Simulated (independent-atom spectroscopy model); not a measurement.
Electron backscattering and penetration of K₂MnSe₂

Material: K₂MnSe₂, density 3.175 g/cm³ (from a cell in the Crystallography Open Database). Monte Carlo simulation with 6000 electron tracks, free-atom Dirac elastic cross sections and the Joy-Luo stopping power; no straggling, secondaries or channelling.

Beam tilt 70° from the normal.

| beam (keV) | backscatter coefficient | mean exit energy / beam energy | depth holding 99 % of tracks (nm) | median deposition depth (nm) | radius holding 90 % of exits (nm) |
| --- | --- | --- | --- | --- | --- |
| 2 | 0.54 | 0.75 | 66 | 13 | 43 |
| 7 | 0.57 | 0.80 | 450 | 110 | 280 |
| 10 | 0.57 | 0.81 | 770 | 200 | 500 |

Run: 0.55 s of CPU time on 1 thread of Intel(R) Xeon(R) Processor @ 2.60GHz (shared host), peak memory 0.87 GiB.
